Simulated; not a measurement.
A starting guess for Ce:

```
CELL_PARAMETERS angstrom
      0.00000     2.58000     2.58000
      2.58000     0.00000     2.58000
      2.58000     2.58000     0.00000
ATOMIC_POSITIONS crystal
  Ce 0.00000 0.00000 0.00000
```
Starting moments (μB, in the order of the atoms Ce): 1.0.

Question: What pressure does plane-wave PAW r²SCAN+D4 find here?

Answer: -1.9 GPa.

Question: Cell and atoms are relaxed under the start's symmetry. What changes?

Answer: The volume shrinks by 27.0 % and the energy changes by -166 meV/atom; space group Fm-3m. Structure at the end of this first relaxation, on a coarse k-mesh:
```
CELL_PARAMETERS angstrom
      0.00000     2.32328     2.32328
      2.32328     0.00000     2.32328
      2.32328     2.32328     0.00000
ATOMIC_POSITIONS crystal
  Ce 0.00000 0.00000 0.00000
```

Symmetry was held in the r²SCAN+D4 relaxation. The workflow began spin-polarised and lost its moments, so the relaxed cell is that of a non-magnetic state. A magnetic state with a larger volume may lie lower in energy and was not ruled out. The 4f shell is in the valence. No Hubbard U is applied. The pairwise dispersion correction was not fitted to metals. Spin–orbit coupling is left out wherever it is not named.

Potentials: the later of the program's two PAW sets.
